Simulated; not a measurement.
## MoSi2-type AcBr₂

Method: PBE, scalar-relativistic; no spin polarisation; PAW, 600 eV, Γ-centred 12×12×12 mesh, 0.05 eV Gaussian smearing. The datasets are the program's generated set soft_2.

```
Ac Br
1.0
    -1.93154    1.93154    7.32269
     1.93154   -1.93154    7.32269
     1.93154    1.93154   -7.32269
Ac Br
1 2
Direct
  0.00000 0.00000 0.00000
  0.37765 0.37765 0.00000
  0.62235 0.62235 0.00000
```

The start was a prototype's sites filled with these elements, not a measured cell.

Cell and atoms are those of this level's equilibrium.

Path: Γ–X–P–N–Γ–M–S | S0–Γ | X–R | G–M, with Γ = (0.000, 0.000, 0.000), X = (0.000, 0.000, 0.500), P = (0.250, 0.250, 0.250), N = (0.000, 0.500, 0.000), M = (0.500, 0.500, -0.500), S = (0.267, 0.733, -0.267), S0 = (-0.267, 0.267, 0.267), R = (-0.035, 0.035, 0.500), G = (0.500, 0.500, -0.035) in reciprocal vectors of the calculation's cell.

Question: Is it a metal or an insulator, and if it has a gap, where are the band edges on this path?

Answer: A metal: bands cross the Fermi level.

Bands as a text map, energy in eV from the Fermi level (dashes), each leg drawn with the same width:
```
  3.75 |**  *    ******  **     * ****************     *****    ***** **  ***
  3.50 |*****  **          * *** ** ************  ****    ******        *****
  3.25 |       ***************  ****   **   * * **    ****  ************ * * 
  3.00 | *  *************  ** *****      **  ***  *******   ************* *  
  2.75 |  ***********  *** *******         *************    **********   * **
  2.50 |  *   *      *** *** ***                *******              * **    
  2.25 | * ***          * * **  * *         *    *  *    *            ** *** 
  2.00 |*  ***           ***   * * ********* * *       ** **            **  *
  1.75 |                 * *                  *       **                  *  
  1.50 |  *                 *   **         *** **     * *              *   **
  1.25 |    *                ****        **     * **** *              *      
  1.00 |     *          **       **    **      * *      **             *     
  0.75 |***** **********           ****      **          *************  ***  
  0.50 |                  *        *  *******                           *  **
  0.25 |*  *                        **                    **                 
  0.00 |---------------------------------------------------------------------
 -0.25 |                   *                                                 
 -0.50 |                    * ***              **    ***                 *   
 -0.75 |  *                  *   *            *  ****                        
 -1.00 |                                                *                    
 -1.25 |                          *          *           *                *  
 -1.50 | *                         *        *             *                * 
 -1.75 |*                           ********               *                *
 -2.00 |                                                                     
 -2.25 |                                                                     
 -2.50 |                                                                     
 -2.75 |                                                                     
 -3.00 |                                                                     
        Γ      X      P      N      Γ      M      SS       ΓX      RG       M
```

The calculation's cell holds 35 valence electrons, an odd number. Without magnetic order each band takes two, so one stays part-filled and the crystal must be a metal. A formal count (Ac³⁺, Br⁻) leaves 1 electron a formula unit beyond the anions' closed shells. It goes into the bands above the anion p states, which fits the metal found.

Spin–orbit coupling, which matters for such heavy elements, is left out. Spin polarisation wasn't tried. The structure is built of weakly bound layers, and this functional has no dispersion term, so their spacing and all that hangs on it (volume, the soft elastic constants, low modes, dielectric constants) are poorly given.

Run time: the PBE single point behind this (3 atoms in its input) took 87 s of wall time on 2 threads of Arm Neoverse V2, with a peak memory of 1.8 GiB. Launch command: `dft run input.yaml --threads 2 --pin off --max-ram 3072MiB --backend cpu --events-out ev --progress --plain --runs-dir out`. The host was shared, so the time is rough. The program was a development build.
